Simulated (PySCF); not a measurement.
A molecule has these computed properties:

- dipole moment (PBE/def2-TZVP, PySCF; gas phase, geometry PBE-D3(BJ)/def2-SVP): 3.62 D
- orbital gap (PBE/def2-TZVP, PySCF; gas phase, geometry PBE-D3(BJ)/def2-SVP): 4.11 eV
- highest occupied level (ωB97X/def2-TZVP, PySCF; gas phase, geometry PBE-D3(BJ)/def2-SVP): -10.52 eV
- mean static polarisability (PBE/def2-TZVP, PySCF; gas phase, geometry PBE-D3(BJ)/def2-SVP): 86.6 bohr³
- dipole moment (ωB97X/def2-TZVP, PySCF; gas phase, geometry PBE-D3(BJ)/def2-SVP): 3.75 D
- mean static polarisability (ωB97X/def2-TZVP, PySCF; gas phase, geometry PBE-D3(BJ)/def2-SVP): 81.4 bohr³
- highest occupied level (PBE/def2-TZVP, PySCF; gas phase, geometry PBE-D3(BJ)/def2-SVP): -6.95 eV
- orbital gap (ωB97X/def2-TZVP, PySCF; gas phase, geometry PBE-D3(BJ)/def2-SVP): 10.46 eV

### Question
To which candidate do these values belong?
(A) C5H6O2 (SMILES C[C@H]1OC=CC1=O)
(B) Br2ClFSi (SMILES F[Si](Cl)(Br)Br)
(C) C4H2Br2 (SMILES C#C/C(Br)=C\Br)
(D) CH3BrClIn (SMILES [CH3][In]([Cl])[Br])

### Answer
D, CH3BrClIn (SMILES [CH3][In]([Cl])[Br]). The others differ: Br2ClFSi (SMILES F[Si](Cl)(Br)Br) has dipole moment 0.71 D (PBE/def2-TZVP, PySCF; gas phase, geometry B3LYP-D3(BJ)/def2-SVP) and orbital gap 5.44 eV (PBE/def2-TZVP, PySCF; gas phase, geometry B3LYP-D3(BJ)/def2-SVP); C4H2Br2 (SMILES C#C/C(Br)=C\Br) has orbital gap 3.48 eV (PBE/def2-TZVP, PySCF; gas phase, geometry PBE0-D3(BJ)/def2-SVP) and highest occupied level -6.01 eV (PBE/def2-TZVP, PySCF; gas phase, geometry PBE0-D3(BJ)/def2-SVP); C5H6O2 (SMILES C[C@H]1OC=CC1=O) has mean static polarisability 64.2 bohr³ (PBE/def2-TZVP, PySCF; gas phase, geometry B3LYP-D3(BJ)/def2-SVP) and dipole moment 2.86 D (PBE/def2-TZVP, PySCF; gas phase, geometry B3LYP-D3(BJ)/def2-SVP).
